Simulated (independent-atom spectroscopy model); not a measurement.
Data sheet for CeSiRu from an independent-atom model

Density 7.365 g/cm³ (from a cell in the Crystallography Open Database); formula mass 269 g/mol; mass fractions Ce 52.0 %, Si 10.4 %, Ru 37.5 %.

**X-ray optical constants.** With n = 1 − δ + iβ, δ and β are computed by summing Henke factors over the formula unit; they are rough near edges. The attenuation length counts photoabsorption alone, and no critical angle is given where β exceeds 0.3 δ.

| hν (eV) | δ | β | attenuation length (μm) | critical angle (°) |
| --- | --- | --- | --- | --- |
| 349 | 3.796e-03 | 3.234e-03 | 0.0874 | – |
| 676.8 | 1.634e-03 | 7.577e-04 | 0.192 | – |
| 853 | 7.966e-04 | 3.694e-04 | 0.313 | – |
| 1486.7 | 5.009e-04 | 1.807e-04 | 0.367 | – |
| 2293.2 | 2.224e-04 | 4.827e-05 | 0.891 | 1.21 |
| 4510.8 | 6.110e-05 | 8.366e-06 | 2.61 | 0.633 |
| 5414.7 | 4.137e-05 | 4.311e-06 | 4.23 | 0.521 |
| 6290 | 3.079e-05 | 5.290e-06 | 2.97 | 0.450 |
| 9251.7 | 1.533e-05 | 1.446e-06 | 7.37 | 0.317 |
| 11500 | 9.947e-06 | 6.490e-07 | 13.2 | 0.256 |

The total electron density is 1.91 per Å³.

**Electron mean free paths.** Calculated: TPP-2M for λ, Dirac partial waves of free atoms for elastic scattering, and the effective attenuation length L = λ(1 − 0.738 ω), ω being the single-scattering albedo. The TPP-2M gap parameter is set to 0, which shortens the paths if the solid is an insulator. Both formulas are extrapolated above 2 keV.

TPP-2M valence count per formula unit: 21; free-electron plasmon energy 21.8 eV.

```
energy (eV)  inelastic λ (nm)  elastic (nm)  transport (nm)  albedo  attenuation length (nm)
        303             0.797         0.418            1.53   0.342                    0.596
        420             0.981         0.494            2.00   0.329                    0.742
       1000              1.82         0.778            4.73   0.277                     1.44
       1200              2.08         0.861            5.90   0.261                     1.68
       2000              3.10          1.15            11.2   0.217                     2.60
       3000              4.29          1.46            19.3   0.182                     3.72
       8000              9.65          2.72            80.8   0.107                     8.89
      10000              11.7          3.15             113   0.094                     10.8
```

**X-ray fluorescence.** Calculated with the Sherman equation for a thick sample under monochromatic light: primary fluorescence only, ideal detector. Only a fixed set of main lines is modelled (Kα, Kβ; from Sc Lℓ, Lη, Lα, Lβ1-4,6,15, Lγ1-3; from Gd Mα and Mβ, which are rough), and Siegbahn partners within 80 eV are merged at their weighted mean. Lines under 1 keV or 0.3 % are left out.

Conditions: 59.54 keV photons, incidence 60°, take-off 40° from the surface.

```csv
energy (keV),assignment,relative intensity,depth (μm)
4.838,"Ce Lα1,2",0.50,2.0
5.263,Ce Lβ1,0.33,2.5
19.150,Ru Kα2,9.8,28
19.279,Ru Kα1,18.9,28
21.649,"Ru Kβ1,3",6.5,36
22.074,Ru Kβ2,1.1,38
34.279,Ce Kα2,53.3,50
34.720,Ce Kα1,100.0,51
39.170,Ce Kβ3,12.6,63
39.258,Ce Kβ1,24.5,63
40.230,Ce Kβ2,8.4,66
```

The depth is the 1/e sampling depth of each line in this geometry.
